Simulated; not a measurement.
CdO (rock salt, Fm-3m) at seven volumes, the unnamed program at the PBEsol level (PAW), scaled uniformly. One row is withheld.

```
V (Å³/atom)  P (GPa)
-----------  -------
11.741         17.15
12.128         10.41
12.515          4.75
12.902          0.00
13.289         -3.99
13.676         -7.35
14.063             ?
```

Problem. Fit the shown pressures and predict the withheld one.

Solution. Third-order Birch–Murnaghan: P = (3/2)B₀(x^(7/2) − x^(5/2))[1 + (3/4)(B′ − 4)(x − 1)] with x = (V₀/V)^(2/3). Least squares on the six rows gives V₀ = 12.902 Å³/atom, B₀ = 145.0 GPa, B′ = 4.79. At V = 14.063, x = 0.9442 and P = -10.17 GPa. The run itself gave -10.17 GPa.

The PBEsol relaxation kept the symmetry of its start.

Potentials: the earlier of the program's two PAW sets. The files were generated under PBE; for other functionals the program regenerates the frozen cores, and for LDA and PBEsol the local potential too.
